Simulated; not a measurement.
Input file for the program:

Input:
```yaml
crystal:
  lattice:
    - [3.1465954569, 0.0, 0.0]
    - [-1.5732977284, 2.7250316011, 0.0]
    - [0.0, 0.0, 5.0965464584]
  atoms:
    - { symbol: Al, position: [0.0, 0.0, 0.9995165522] }
    - { symbol: Ga, position: [0.6666666667, 0.3333333333, 0.4971690274] }
    - { symbol: N, position: [0.6666666667, 0.3333333333, 0.1125768693] }
    - { symbol: N, position: [0.0, 0.0, 0.6271275512] }
kpoints:
  mp_grid: { grid: [10, 10, 6] }
basis: { xc_grid: 2 }
hamiltonian:
  xc: pbesol
  pseudopotentials: { kind: paw }
scf:
  occupations: { method: gaussian, width: 0.01 }
relax:
  f_tol: 0.002
  max_steps: 60
  cell: { stress_tol: 0.03 }
output: { eigenvalues: true }
```

Output (shortened):

```
Pseudopotential: Al, paw, valence charge 3
Pseudopotential: Ga, paw, valence charge 13
Pseudopotential: N, paw, valence charge 5
Functional definition: PBEsol
Crystal: 4 atoms, lattice volume = 43.701 Å³
Basis set: ecut = 420 eV, 845 PW (Γ), exchange–correlation on 48×48×72 points (8 copies of the dense FFT grid, shifted against one another)
Bands: 17, of which v1, the nominal top of the filled ones, is band 13 counted from 1 (12 counted from 0)
Symmetry: 6 space group operations
Space group: P3m1 (ITA 156), of the structure as read, at distance tolerance 3.5e-5 Å
k-points: 72 of 600 (time reversal used)
SCF iter   1: F=—  HF=-5028.793106 eV  |F-HF|=—  |Δ(HF+E_count)|=         —  Δρ=1.17e-2  dr2=6.32e-2  ethr=1.77e-3  ⟨swp⟩=6.1  Hψ=6368  notcnv=0
preconditioner: auto → none
SCF iter   2: F=—  HF=-5028.775467 eV  |F-HF|=—  |Δ(HF+E_count)|=   1.76e-2  Δρ=1.93e-3  dr2=2.14e-3  ethr=2.43e-4  ⟨swp⟩=2.6  Hψ=2491  notcnv=0
SCF iter   3: F=—  HF=-5028.774854 eV  |F-HF|=—  |Δ(HF+E_count)|=   6.12e-4  Δρ=6.64e-4  dr2=1.10e-4  ethr=8.25e-6  ⟨swp⟩=2.0  Hψ=1930  notcnv=0
SCF iter   4: F=—  HF=-5028.774842 eV  |F-HF|=—  |Δ(HF+E_count)|=   1.18e-5  Δρ=1.51e-4  dr2=6.66e-6  ethr=4.22e-7  ⟨swp⟩=2.2  Hψ=2166  notcnv=0
SCF iter   5: F=—  HF=-5028.774757 eV  |F-HF|=—  |Δ(HF+E_count)|=   8.51e-5  Δρ=5.24e-5  dr2=6.08e-7  ethr=2.56e-8  ⟨swp⟩=2.0  Hψ=2156  notcnv=0
SCF iter   6: F=-5028.774757 eV  HF=-5028.774757 eV  |F-HF|=4.44e-8  |Δ(HF+E_count)|=   7.77e-9  Δρ=9.36e-6  dr2=5.98e-8  ethr=3.85e-10  ⟨swp⟩=5.1  Hψ=5719  notcnv=0
SCF 1 converged in 6 iterations: F = -5028.774757 eV  dr2 = 5.98e-8
relax step   1: F+E_penalty+E_count = -5028.77475731 eV  Δ(F+E_penalty+E_count) = +0.000e0 eV  max|allowed force component| = 5.360e-3 eV/Å  Δτ_max = 0.0000 Å  P = +0.006 GPa  Ω = 43.701 Å³  (6 SCF iters, dr2 threshold 1.00e-7 eV, accepted)
Crystal: 4 atoms, lattice volume = 43.701 Å³
iter 1 solved again at ethr=4.81e-10 eV; its pass at ethr=3.10e-3 eV (dr2=1.25e-7 eV) is discarded
SCF iter   1: F=—  HF=-5028.774834 eV  |F-HF|=—  |Δ(HF+E_count)|=         —  Δρ=2.64e-5  dr2=1.27e-7  ethr=4.81e-10  ⟨swp⟩=2.2  Hψ=6828  notcnv=0
preconditioner: auto → none
SCF iter   2: F=—  HF=-5028.774756 eV  |F-HF|=—  |Δ(HF+E_count)|=   7.86e-5  Δρ=1.08e-5  dr2=1.97e-8  ethr=4.81e-10  ⟨swp⟩=2.0  Hψ=2160  notcnv=0
SCF iter   3: F=—  HF=-5028.774756 eV  |F-HF|=—  |Δ(HF+E_count)|=  9.00e-10  Δρ=2.83e-6  dr2=2.98e-9  ethr=7.56e-11  ⟨swp⟩=2.0  Hψ=1990  notcnv=0
iter 4 did not close the SCF: its close was put off for the readings that it lacked (scf_convergence_deferred on its scf_iter line)
SCF iter   4: F=-5028.774756 eV  HF=-5028.774756 eV  |F-HF|=6.37e-12  |Δ(HF+E_count)|=  1.90e-10  Δρ=7.61e-7  dr2=1.52e-10  ethr=1.15e-11  ⟨swp⟩=2.0  Hψ=1906  notcnv=0
iter 5 did not close the SCF: its close was put off for the readings that it lacked (scf_convergence_deferred on its scf_iter line)
SCF iter   5: F=-5028.774756 eV  HF=-5028.774756 eV  |F-HF|=1.27e-11  |Δ(HF+E_count)|=  6.46e-11  Δρ=2.15e-7  dr2=8.22e-12  ethr=1.00e-12  ⟨swp⟩=2.3  Hψ=2049  notcnv=0
SCF iter   6: F=-5028.774756 eV  HF=-5028.774756 eV  |F-HF|=9.09e-13  |Δ(HF+E_count)|=  1.36e-11  Δρ=7.50e-8  dr2=1.54e-12  ethr=1.00e-12  ⟨swp⟩=2.0  Hψ=3565  notcnv=0
SCF 2 converged in 6 iterations: F = -5028.774756 eV  dr2 = 1.54e-12
relax step   2: F+E_penalty+E_count = -5028.77475593 eV  Δ(F+E_penalty+E_count) = +1.380e-6 eV  max|allowed force component| = 3.394e-3 eV/Å  Δτ_max = 0.0001 Å  P = +0.003 GPa  Ω = 43.701 Å³  energy of the carried Pulay correction = -2.409e-6 eV  (6 SCF …
Crystal: 4 atoms, lattice volume = 43.703 Å³
iter 1 solved again at ethr=1.59e-9 eV; its pass at ethr=3.10e-3 eV (dr2=4.12e-7 eV) is discarded
SCF iter   1: F=—  HF=-5028.774830 eV  |F-HF|=—  |Δ(HF+E_count)|=         —  Δρ=4.02e-5  dr2=4.32e-7  ethr=1.59e-9  ⟨swp⟩=1.6  Hψ=5955  notcnv=0
preconditioner: auto → none
SCF iter   2: F=—  HF=-5028.774751 eV  |F-HF|=—  |Δ(HF+E_count)|=   7.86e-5  Δρ=1.40e-5  dr2=3.64e-8  ethr=1.59e-9  ⟨swp⟩=2.0  Hψ=2143  notcnv=0
SCF iter   3: F=—  HF=-5028.774751 eV  |F-HF|=—  |Δ(HF+E_count)|=   4.09e-9  Δρ=4.74e-6  dr2=4.57e-9  ethr=1.40e-10  ⟨swp⟩=3.0  Hψ=2115  notcnv=0
iter 4 did not close the SCF: its close was put off for the readings that it lacked (scf_convergence_deferred on its scf_iter line)
SCF iter   4: F=-5028.774751 eV  HF=-5028.774751 eV  |F-HF|=1.35e-10  |Δ(HF+E_count)|=  6.66e-10  Δρ=1.16e-6  dr2=3.17e-10  ethr=1.76e-11  ⟨swp⟩=2.1  Hψ=2044  notcnv=0
iter 5 did not close the SCF: its close was put off for the readings that it lacked (scf_convergence_deferred on its scf_iter line)
SCF iter   5: F=-5028.774751 eV  HF=-5028.774751 eV  |F-HF|=9.09e-13  |Δ(HF+E_count)|=  2.31e-10  Δρ=2.52e-7  dr2=1.24e-11  ethr=1.22e-12  ⟨swp⟩=2.0  Hψ=2116  notcnv=0
SCF iter   6: F=-5028.774751 eV  HF=-5028.774751 eV  |F-HF|=3.64e-12  |Δ(HF+E_count)|=  1.27e-11  Δρ=9.80e-8  dr2=2.18e-12  ethr=1.00e-12  ⟨swp⟩=2.1  Hψ=3683  notcnv=0
SCF 3 converged in 6 iterations: F = -5028.774751 eV  dr2 = 2.18e-12
relax step   3: F+E_penalty+E_count = -5028.77475110 eV  Δ(F+E_penalty+E_count) = +4.826e-6 eV  max|allowed force component| = 1.833e-3 eV/Å  Δτ_max = 0.0002 Å  P = -0.004 GPa  Ω = 43.703 Å³  energy of the carried Pulay correction = -7.704e-6 eV  (6 SCF …
Crystal: 4 atoms, lattice volume = 43.703 Å³
iter 1 solved again at ethr=3.89e-8 eV; its pass at ethr=3.10e-3 eV (dr2=1.01e-5 eV) is discarded
SCF iter   1: F=—  HF=-5028.774833 eV  |F-HF|=—  |Δ(HF+E_count)|=         —  Δρ=4.26e-6  dr2=4.87e-9  ethr=3.89e-8  ⟨swp⟩=3.0  Hψ=9959  notcnv=0
preconditioner: auto → none
SCF iter   2: F=—  HF=-5028.774755 eV  |F-HF|=—  |Δ(HF+E_count)|=   7.74e-5  Δρ=2.60e-6  dr2=2.79e-9  ethr=1.87e-11  ⟨swp⟩=3.0  Hψ=2495  notcnv=0
SCF iter   3: F=—  HF=-5028.774755 eV  |F-HF|=—  |Δ(HF+E_count)|=  4.92e-10  Δρ=1.57e-6  dr2=7.36e-10  ethr=1.07e-11  ⟨swp⟩=1.9  Hψ=1553  notcnv=0
SCF iter   4: F=—  HF=-5028.774755 eV  |F-HF|=—  |Δ(HF+E_count)|=  5.82e-11  Δρ=1.10e-6  dr2=3.37e-10  ethr=2.83e-12  ⟨swp⟩=1.0  Hψ=1224  notcnv=0
SCF iter   5: F=—  HF=-5028.774755 eV  |F-HF|=—  |Δ(HF+E_count)|=  2.36e-11  Δρ=5.28e-7  dr2=7.11e-11  ethr=1.30e-12  ⟨swp⟩=1.1  Hψ=1234  notcnv=0
SCF iter   6: F=-5028.774755 eV  HF=-5028.774755 eV  |F-HF|=1.82e-12  |Δ(HF+E_count)|=  1.82e-12  Δρ=3.29e-8  dr2=4.20e-13  ethr=1.00e-12  ⟨swp⟩=4.0  Hψ=5162  notcnv=0
SCF 4 converged in 6 iterations: F = -5028.774755 eV  dr2 = 4.20e-13
relax step   4: F+E_penalty+E_count = -5028.77475517 eV  Δ(F+E_penalty+E_count) = -4.068e-6 eV  max|allowed force component| = 1.830e-3 eV/Å  Δτ_max = 0.0000 Å  P = -0.004 GPa  Ω = 43.703 Å³  stress off target by 5.48e-3 GPa  SCF on the basis re-selected at …
basis re-selected at this cell: Δ(F+E_penalty+E_count) = -4.068e-6 eV, ΔP = +0.000 GPa vs the last step
the relaxation is at rest under the 6 symmetry operations that the run kept from its start: a minimum is not shown …
SCF converged after 6 iterations
Free energy (F): -5028.774755 eV
Harris-Foulkes:  -5028.774755 eV  (|F-HF|=1.82e-12)
Internal energy: -5028.774755 eV  (E = F + TS)
E sigma→0 (E₀):  -5028.774755 eV
Fermi energy:    9.821910 eV
--- Per-component energies (eV) ---
  E_band       = -0.980647
  E_kinetic    = 405.365588
  E_local      = -2560.459320  (includes V_loc(G=0)·N_el)
  E_nonlocal   = 531.179965
  E_hartree    = 1162.355160
  E_xc         = -228.381392
  E_vxc        = -241.341554  (∫ρ·V_xc dr)
  E_paw        = -2653.721791  (= ΣΔE_a)
  E_vpaw       = -460.435791  (= ΣTr[D̂ρ^β])
  E_aug_tail   = 0.000138  (compensation charges beyond the density's cutoff)
  E_ewald      = -1686.051417
  E_core_change = 0.938314  (= ΣΔE_core)
  E_smearing   =  0.000000  (= −TS)
  E_closure    = 0.000000  (closes the sum)
  Σ components = -5028.774755   (vs F -5028.774755, Δ=0.00e0)
  [band-id]    e_kinetic+e_local+e_nonlocal+2·e_hartree+e_vxc+e_vpaw+e_augmentation_tail = -0.980654   (vs E_band -0.980647, Δ=-6.77e-6)
--- Forces (eV/Å), atoms counted from 1 ---
  atom   1  Al     0.00000000     0.00000000     0.00176208
  atom   2  Ga     0.00000000     0.00000000    -0.00183175
  atom   3  N      0.00000000     0.00000000     0.00103257
  atom   4  N      0.00000000     0.00000000    -0.00097151
  max |Σ_I F_I| component: 8.62e-6 eV/Å
--- Stress (GPa, compression-positive) ---
       -0.003274       0.000000       0.000000
        0.000000      -0.003274       0.000000
        0.000000       0.000000      -0.005484
  P = ⅓ Tr σ = -0.0040 GPa (-0.040 kbar)
--- Band table (eV; the first three rows and the last of 72) ---
  k-point 0: bands = ["-7.2325", "-5.9478", "-4.7648", "-4.7648", "-4.4901", "-4.4901", "-3.6838", "1.7652", "7.3050", "7.3050", "8.3057", "8.4137", "8.4137", "11.2301", "13.8639", "18.0359", "18.8589"]
  k-point 1: bands = ["-7.1454", "-5.9874", "-4.7648", "-4.7648", "-4.4904", "-4.4904", "-3.8849", "2.1920", "7.3471", "7.3471", "7.6379", "8.3682", "8.3682", "11.7861", "13.9276", "17.8613", "18.8331"]
  k-point 2: bands = ["-6.9187", "-6.1170", "-4.7649", "-4.7649", "-4.4911", "-4.4911", "-4.2490", "3.2363", "6.3386", "7.4450", "7.4450", "8.2636", "8.2636", "12.7296", "14.0228", "17.5016", "18.4030"]
  k-point 71: bands = ["-6.1219", "-5.2611", "-4.6658", "-4.5756", "-4.5105", "-3.8668", "-2.8525", "2.2701", "3.3267", "4.3792", "4.6077", "7.0895", "7.2820", "14.6059", "15.1716", "15.7189", "16.3355"]
--- Relaxed structure (3 steps of the walk, 3 accepted, 1 SCFs on fresh bases) ---
  F+E_penalty+E_count = -5028.77475517 eV   max|allowed force component| = 1.830e-3 eV/Å   (the final SCF, on the basis selected at the relaxed cell)
  cell:  # Å, volume = 43.7031 Å³
    - [3.146731117652401, -2.8868664064193287e-11, 0.0]
    - [-1.5733655588011992, 2.7251490867804127, 0.0]
    - [0.0, 0.0, 5.096380691910744]
  atoms:
    - { symbol: Al, position: [-2.775655598358721e-17, 0.0, 0.9995307165186724] }
    - { symbol: Ga, position: [0.6666666666666666, 0.3333333333333333, 0.4972330116164155] }
    - { symbol: N, position: [0.6666666666666666, 0.3333333333333333, 0.1125263867487943] }
    - { symbol: N, position: [-2.7753660744553212e-17, 0.0, 0.6270998852161176] }
```

Cost: very roughly 19 core-seconds on shared cores.

The workflow started from a Materials Project entry (that database holds measured and hypothetical structures alike); the Crystallography Open Database copy checked does not list it. With Al and Ga taken as one species the cell has the higher symmetry P6_3mc, so it may be an ordered model of a mixed-site phase. Its standing as an ambient phase is unchecked. The PBEsol relaxation kept the symmetry of its start; its stability against distortions is not shown here. Spin–orbit coupling is left out wherever it is not named.

Potentials: the later of the program's two PAW sets.

The program is a plane-wave DFT code.
